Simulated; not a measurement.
SnS (rock salt)

```yaml
crystal:
  lattice:
    - [0.00000, 5.69341, 5.69341]
    - [2.84671, 0.00000, 2.84671]
    - [2.84671, 2.84671, 0.00000]
  atoms:
    - { symbol: Sn, position: [0.25000, 0.50000, 0.50000] }
    - { symbol: Sn, position: [0.75000, 0.50000, 0.50000] }
    - { symbol: S, position: [0.00000, 0.00000, 0.00000] }
    - { symbol: S, position: [0.50000, 0.00000, 0.00000] }
```

The atoms are displaced by Q × the pattern below (from a DFPT mode at L = (0.5, 0.0, 0.0), largest move 1; Q in Å), at fixed cell. (q is in reciprocal vectors of the primitive cell; the cell shown is doubled to hold the pattern.)

| atom | x | y | z |
|---|---|---|---|
| Sn1 | -0.577 | 0.577 | 0.577 |
| Sn2 | 0.577 | -0.577 | -0.577 |

Atoms not listed stay in place.

These are LDA (plane waves to 420 eV, PAW, scalar-relativistic) values and carry that method's errors. k mesh 5×10×10 (Γ-centred), Fermi-Dirac smearing 0.05 eV. Energies are smeared free energies. As the smearing reaches across the gap at some points, energies and forces of such displacements shift with the k mesh and the smearing. SnS was relaxed with its symmetry unable to fall. This is one of several known forms of SnS; the measured ambient cells at hand have space group No. 62. ΔE is measured from the undisplaced structure.

Successive frames, forces in eV/Å:

```tsv
frame	ΔE (meV/cell)	F on Sn1	F on Sn2	F on S3	F on S4
Q = -0.187 Å	317	(-0.967, 0.967, 0.967)	(0.967, -0.967, -0.967)	(0.000, 0.000, 0.000)	(0.000, 0.000, 0.000)
Q = -0.140 Å	180	(-0.735, 0.735, 0.735)	(0.735, -0.735, -0.735)	(0.000, 0.000, 0.000)	(0.000, 0.000, 0.000)
Q = -0.093 Å	80	(-0.495, 0.495, 0.495)	(0.495, -0.495, -0.495)	(0.000, 0.000, 0.000)	(0.000, 0.000, 0.000)
```

### Question
What are the energy and the forces in the next frame, Q = -0.047 Å?

### Answer
ΔE (meV/cell) = 20.

| atom | Fx | Fy | Fz |
|---|---|---|---|
| Sn1 | -0.249 | 0.249 | 0.249 |
| Sn2 | 0.249 | -0.249 | -0.249 |
| S3 | 0.000 | 0.000 | 0.000 |
| S4 | 0.000 | 0.000 | 0.000 |

(For displaced atoms, the force is minus the slope of the energy, and its curvature is a force constant, which sets phonon frequencies.)
